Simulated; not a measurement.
## A decomposition energy, worked out: MgS3

Computed with DFT PBE, scalar-relativistic, plane waves, PAW. Settings: cutoff 420 eV, Γ-centred meshes spaced at most about 0.3 Å⁻¹, and about 0.25 Å⁻¹ or finer for metals (2π included), Gaussian smearing. No spin polarisation.

Energies over the elements count from the elements' standard structures at the same level, with no fitted energy shifts.

These are static total energies at zero pressure. The reference form of S is held partly by dispersion forces, which this level lacks.

A trial structure of MgS3 (reached from: random cell; relaxed: space group R3m (No. 160), a = 5.114 Å, c = 10.596 Å) has a formation energy of -0.146 eV/atom. At its composition the lowest mixture among the elements and 3 reference phases computed alike (others may be missing) consists of these:

```csv
phase,source,ΔE_f (eV/atom)
S (solid),element,-0.001
MgS (Fm-3m),textbook type,-1.444
```

The lowest database cell of S (-0.001) lies slightly below the reference, hence the non-zero entry.

Question: Write the balanced decomposition and find its energy per atom, per formula unit and per mole of formula units.

Answer: Balancing Mg and S gives MgS3 → 2 S + MgS. The left side holds 4 atoms, and the products take 2/4 (S) and 2/4 (MgS) of them. The mixture therefore lies at 2/4 × (-0.001) + 2/4 × (-1.444) = -0.723 eV/atom. The reaction energy is -0.723 − (-0.146) = -0.577 eV/atom. Times 4 atoms that is -2.308 eV per MgS3, and times 96.485 it is -223 kJ per mole of MgS3. Decomposition is downhill, so the trial structure is unstable against this mixture.
